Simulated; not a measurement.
Q: Each is relaxed and computed with plane-wave PAW PBE. Which is the only metal?
A) HfSiO4, I4_1/amd (Hf on 4a, Si on 4b, O on 16h)
B) TaSi2, MoSi2 or CaC2 type
C) TaN, I4_1md (Ta on 4a, N on 4a)
D) SiC, Pnma (Si on 4c, C on 4c)

A: B, TaSi2, MoSi2 or CaC2 type. TaSi2: metal; HfSiO4: gap 5.31 eV (indirect); SiC: gap 2.54 eV (indirect); TaN: gap 0.57 eV (indirect). Constructed cells (a structure type filled with these elements, in neither database checked): TaSi2, MoSi2 or CaC2 type; TaN, I4_1md (Ta on 4a, N on 4a). Typed or built starts, not in the databases checked: SiC, Pnma (Si on 4c, C on 4c). Not the usual ambient phase: TaSi2 in this tetragonal cell (the usual one is hexagonal, CrSi2 type); SiC, Pnma (Si on 4c, C on 4c); TaN, I4_1md (Ta on 4a, N on 4a). All cells were relaxed under the symmetry of their starts (and spin orders); stability against distortions was not tested throughout. Rows with no word on spin ran without spin polarisation. Scalar-relativistic: spin–orbit coupling is off unless named, which matters more the heavier the elements.

Potentials: the later of the program's two PAW sets.
